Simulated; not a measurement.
BaClF:
```
CELL_PARAMETERS angstrom
      4.40473     0.00000     0.00000
      0.00000     4.40473     0.00000
      0.00000     0.00000     7.24070
ATOMIC_POSITIONS crystal
  Ba 0.00000 0.50000 0.79609
  Ba 0.50000 0.00000 0.20391
  Cl 0.50000 0.00000 0.64950
  Cl 0.00000 0.50000 0.35050
  F  0.00000 0.00000 0.00000
  F  0.50000 0.50000 0.00000
```

Relaxed with r²SCAN. Special points in fractions of this cell's reciprocal vectors: Γ (0.000, 0.000, 0.000); X (0.000, 0.500, 0.000); M (0.500, 0.500, 0.000); Z (0.000, 0.000, 0.500); R (0.000, 0.500, 0.500); A (0.500, 0.500, 0.500).

List the band energies nearest the valence-band maximum at these points for the unnamed program at the r²SCAN level (PAW).

In eV from the valence-band maximum; about four levels below and three above (degenerate sets whole), none deeper than 8.9 eV; points with the same levels are listed once.

```csv
k,below,above
Γ,-0.73 -0.73 -0.07 -0.07 0.00,5.95 6.94 7.62
X,-0.69 -0.69 -0.35 -0.35,7.34 7.34 7.92 7.92
M,-0.58 -0.58 -0.27 -0.27,7.85 7.85 7.93 7.93
Z,-0.59 -0.59 -0.46 -0.15 -0.15,6.64 6.67 7.72
R,-0.64 -0.64 -0.30 -0.30,7.51 7.51 8.44 8.44
A,-0.43 -0.43 -0.27 -0.27,8.39 8.39 8.52 8.52
```

Space group P4/nmm. The workflow started from a Materials Project entry (that database holds measured and hypothetical structures alike); the Crystallography Open Database files this formula in space group No. 129, but the cells were not matched. Whether it is the stable phase at ambient conditions was not checked. The cell was relaxed with r²SCAN under the symmetry of its start; its stability against distortions is not shown here. Spin–orbit coupling is left out wherever it is not named.

Potentials: the later of the program's two PAW sets.
